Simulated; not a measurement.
Here is the system:

B:
```cif
data_B8
_chemical_formula_sum 'B8'
_space_group_name_H-M_alt 'I4132'
_space_group_IT_number 214
_space_group_name_Hall 'I 4bd 2c 3'
_cell_length_a 4.63264
_cell_length_b 4.63264
_cell_length_c 4.63264
_cell_angle_alpha 90.000
_cell_angle_beta 90.000
_cell_angle_gamma 90.000
loop_
_atom_site_label
_atom_site_type_symbol
_atom_site_symmetry_multiplicity
_atom_site_Wyckoff_symbol
_atom_site_fract_x
_atom_site_fract_y
_atom_site_fract_z
_atom_site_occupancy
B1 B 8 a 0.12500 0.12500 0.12500 1
```
(The calculation used a cell of 4 atoms; values per cell refer to that cell.)

This is the PBEsol-relaxed structure.

Problem. All from DFT-PBEsol with PAW potentials, unless another level is named. Estimate the Young's modulus.

Solution. 65.1 GPa.

Problem. What about the highest zone-centre frequency?

Solution. 1067 cm^-1.

Problem. What about the elastic constants (relaxed ions, GPa)?

Solution. C11 = 141, C12 = 94.1, C44 = 22.9.

Space group I4_132. The start of the workflow was typed in or built on a structure type; neither database checked (COD, Materials Project) lists it. It is not the phase usual at ambient conditions (space group No. 166). The PBEsol relaxation kept the symmetry of its start; phonons on a q-mesh show weakly imaginary modes.

Potentials: the earlier of the program's two PAW sets. The files were generated under PBE; for other functionals the program regenerates the frozen cores, and for LDA and PBEsol the local potential too.
